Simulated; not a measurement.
Compressing CdIn

Theory: DFT PBEsol, scalar-relativistic, plane waves, PAW. (420 eV cutoff, 15×15×8 k-mesh, Gaussian smearing of 0.10 eV, no spin polarisation)

Starting point, cell and atoms relaxed:

```xyz
2
Lattice="3.2173 0.0000 0.0000 -1.6087 2.7863 0.0000 0.0000 0.0000 5.2826" Properties=species:S:1:pos:R:3 pbc="T T T"
Cd    0.0000    0.0000    2.6413
In    1.6087    0.9288    0.0000
```

Cell and atoms are relaxed at each pressure within the symmetry of the start, at zero temperature, so transitions that lower the symmetry aren't seen. The k-mesh given is that at zero pressure and may differ at others. a, b and c are the lengths of the cell vectors above. ΔH is E + PV over the energy at zero pressure.

| P (GPa) | V (Å³/atom) | V/V0 | a (Å) | b (Å) | c (Å) | ΔH (eV/atom) |
| --- | --- | --- | --- | --- | --- | --- |
| -2 | 24.87 | 1.051 | 3.271 | 3.271 | 5.369 | -0.303 |
| 0 | 23.68 | 1.000 | 3.217 | 3.217 | 5.283 | 0.000 |
| 2 | 22.78 | 0.962 | 3.176 | 3.176 | 5.217 | 0.290 |
| 5 | 21.74 | 0.918 | 3.127 | 3.127 | 5.134 | 0.706 |
| 10 | 20.46 | 0.864 | 3.065 | 3.065 | 5.030 | 1.363 |
| 20 | ? | ? | ? | ? | ? | ? |
| 40 | ? | ? | ? | ? | ? | ? |

(1) What stands in the row for 20 GPa?

(2) What stands in the row for 40 GPa?

## Answers

(1) V 18.80 Å³/atom; V/V0 0.794; a 2.953 Å; b 2.953 Å; c 4.978 Å; ΔH 2.587 eV/atom.

(2) V 16.82 Å³/atom; V/V0 0.711; a 2.847 Å; b 2.847 Å; c 4.794 Å; ΔH 4.798 eV/atom.

Time and hardware: 7 of the runs behind this (inputs of 2 atoms) took 43 s to 2.2 min of wall time each (median 50 s), on one thread of Arm Neoverse V2 (where recorded). For example: PBEsol cell relaxation, 2.2 min. Launch command of the longest: `dft run input.yaml --threads 1 --pin off --max-ram 2560MiB --backend cpu --events-out ev --progress --plain --runs-dir out`. Some hosts were shared, and the program was a development build.
